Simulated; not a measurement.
ZrN (rock salt)

```
ZrN
1.0
    0.00000     2.29737     2.29737
    2.29737     0.00000     2.29737
    2.29737     2.29737     0.00000
N Zr
1 1
Cartesian
  0.00000   0.00000   0.00000
  2.29737   2.29737   2.29737
```

Computed with PBE (plane waves to 420 eV, PAW, scalar-relativistic). Harmonic phonons by density-functional perturbation theory on a 18×18×18 k mesh, in cm⁻¹ and rounded to 5; i marks imaginary ones, q is in fractions of the reciprocal vectors of the cell shown, and the three acoustic modes at Γ are left out. ZrN is run without spin polarisation. ZrN was relaxed with its symmetry unable to fall.

**Question.** Is the structure dynamically stable at Γ, L = (0.5, 0.0, 0.0), X = (0.5, 0.5, 0.0)?

**Answer.** No imaginary mode at these points (lowest 155 cm⁻¹ at L = (0.5, 0.0, 0.0)); other wave vectors were not tested.

**Question.** Predict the phonon wavenumbers at Γ, L = (0.5, 0.0, 0.0), X = (0.5, 0.5, 0.0).

**Answer.** 
| q | wavenumbers (cm⁻¹) |
|---|---|
| Γ | 475 (×3) |
| L = (0.5, 0.0, 0.0) | 155 (×2), 205, 465, 480 (×2) |
| X = (0.5, 0.5, 0.0) | 195 (×2), 230, 450, 470 (×2) |
